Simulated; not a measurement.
A starting guess for C:

```xyz
8
Lattice="4.5445 1.2480 0.0000 -4.5445 1.2480 0.0000 -0.4973 0.0000 4.0738" Properties=species:S:1:pos:R:3 pbc="T T T"
C     -0.5692     1.2480     0.5163
C     -2.8079     1.2480     2.3667
C     -2.4008     1.2480     3.8311
C     -4.3326     1.2480     2.6585
C      0.0718     1.2480     3.5575
C      2.3106     1.2480     1.7070
C      1.9035     1.2480     0.2426
C      3.8353     1.2480     1.4153
```

**Question.** What pressure and largest force component does DFT-r²SCAN with PAW potentials find here?

**Answer.** 8.9 GPa and 3.01 eV/Å.

**Question.** Cell and atoms are relaxed under the start's symmetry. What changes?

**Answer.** The volume grows by 2.3 % and the energy changes by -33 meV/atom; space group C2/m. Structure at the end of this first relaxation, on a 10×10×6 k-mesh:
```xyz
8
Lattice="4.5817 1.2579 -0.0022 -4.5817 1.2579 0.0022 -0.5034 0.0000 4.1031" Properties=species:S:1:pos:R:3 pbc="T T T"
C     -0.5856     1.2579     0.4939
C     -2.7797     1.2579     2.4032
C     -2.4372     1.2579     3.8603
C     -4.3779     1.2579     2.6841
C      0.0822     1.2579     3.6092
C      2.2764     1.2579     1.6999
C      1.9339     1.2579     0.2428
C      3.8746     1.2579     1.4189
```

The start of the workflow was typed in or built on a structure type; the Crystallography Open Database copy checked does not list it. It is not the phase usual at ambient conditions (space group No. 194, 227). The cell was relaxed with r²SCAN under the symmetry of its start; whether a distortion lowers the energy is not shown.

Potentials: the earlier of the program's two PAW sets. The files were generated under PBE; for other functionals the program regenerates the frozen cores, and for LDA and PBEsol the local potential too.
